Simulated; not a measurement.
LiMnH₃ and its competing phases

These are results of an electronic-structure code, DFT PBE, scalar-relativistic, plane waves, PAW, not measurements. All cells share a 420 eV cutoff and Γ-centred k meshes spaced at most about 0.3 Å⁻¹ (about 0.25 or finer for metals, 2π included). Spin is collinear in cells that carry moments; the others ran without spin or lost their moments.

The zero of energy is the elements' standard structures at the same level (H₂ as a molecule); no fitted shifts are applied.

Temperature and zero-point effects are left out. With hydrogen, zero-point motion can shift formation energies by some tens of meV/atom. Another magnetic order may lie lower.

The competitors are the elements and 2 reference phases of this chemical system (from databases or known types: LiH, Mn29H2), relaxed at the same level; other known phases may be missing.

The candidate was reached from: perovskite family, tilts a0a0c+.

Space group P4/mbm (No. 127). a = 4.699 Å, b = 4.699 Å, c = 3.405 Å, α = 90.00°, β = 90.00°, γ = 90.00°
```json
{"atom": "Li", "site": "2c", "symmetry": "m.mm", "x": "0.0000", "y": "0.5000", "z": "0.5000"}
{"atom": "Mn", "site": "2a", "symmetry": "4/m..", "x": "0.5000", "y": "0.5000", "z": "0.0000"}
{"atom": "H", "site": "4g", "symmetry": "m.2m", "x": "0.8096", "y": "0.3096", "z": "0.0000"}
{"atom": "H", "site": "2b", "symmetry": "4/m..", "x": "0.5000", "y": "0.5000", "z": "0.5000"}
```

The lowest competing mixture at this composition:

| phase | space group | source | share of atoms | ΔE_f (eV/atom) |
| --- | --- | --- | --- | --- |
| Mn | - | element | 0.2000 | 0.000 |
| H₂ gas | - | element | 0.4000 | 0.000 |
| LiH | Fm-3m (No. 225) | textbook type | 0.4000 | -0.417 |

Q: What are the hull's energy here, the candidate's formation energy and its margin?

A: The hull lies at -0.167 eV/atom, the weighted sum of the last column. The candidate has -0.078 eV/atom, which is 89 meV/atom above it (88 meV/atom from unrounded values). The candidate matches no cell in the subsets of the Crystallography Open Database and the Materials Project at hand. Checks: imaginary modes on a 2×2×2 q mesh (to 218i cm⁻¹). So it is a saddle point, neither stable nor metastable. It carries parallel moments up to 2.2 μB.
